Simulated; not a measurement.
In r²SCAN in a plane-wave PAW code, Li3In2 in the trigonal phase (R-3m; Li on 6c, Li on 3a, In on 6c) relaxes to a = 4.738 Å, c = 14.623 Å. Its formation energy from the elements is -0.37 eV/atom, with no fitted shifts.

Electronic character: metallic (no gap).

The workflow started from a Materials Project entry (that database holds measured and hypothetical structures alike); the Crystallography Open Database files this formula in space group No. 166, but the cells were not matched. Whether it is the stable phase at ambient conditions was not checked. The r²SCAN relaxation kept the symmetry of its start; its stability against distortions is not shown here. Axis ratios of metals converge slowly with the k-mesh, so a and c are less sure than the volume. The references are the lowest solids computed at this level, not always the standard phases. Spin–orbit coupling is left out wherever it is not named.

Potentials: the later of the program's two PAW sets.
